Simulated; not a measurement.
Values for one crystal, relaxed and computed with plane-wave PAW PBEsol; other levels are named.

```yaml
volume_per_atom: 11.94 Å³
electronic_character: metallic (no gap)
zone_centre_stability: unstable, softest mode 94i cm⁻¹
Bulk modulus (Birch–Murnaghan fit): 1430 kbar
Formation energy from the elements (no fitted shifts): 0.80 eV/atom
Elastic constants (relaxed ions, GPa): C11 = 229, C12 = 97.2, C44 = 60.3
Poisson's ratio: 0.31
```

**Question.** Which of these materials gives this?
A. BAs, rock salt
B. CdTe, rock salt
C. FeO, rock salt
D. BiB, P6_222 (B on 3c, Bi on 3d)

**Answer.** A, BAs, rock salt

Space group Fm-3m (rock salt). The start of the workflow was typed in or built on a structure type; neither database checked (COD, Materials Project) lists it. It is not the phase usual at ambient conditions (space group No. 216). Symmetry was held in the PBEsol relaxation. Its formation energy is positive at this level, so the cell may be metastable or incomplete. As this level gives no gap, shear constants depend on the k-mesh and smearing (Fermi–Dirac, 0.1 eV here). As this level gives no gap, phonon frequencies hold no LO–TO term and depend on the k-mesh and smearing (Fermi–Dirac, 0.1 eV here). The references are the lowest solids computed at this level, not always the standard phases. Scalar-relativistic: spin–orbit coupling is off unless named, which matters more the heavier the elements.

Potentials: the later of the program's two PAW sets.
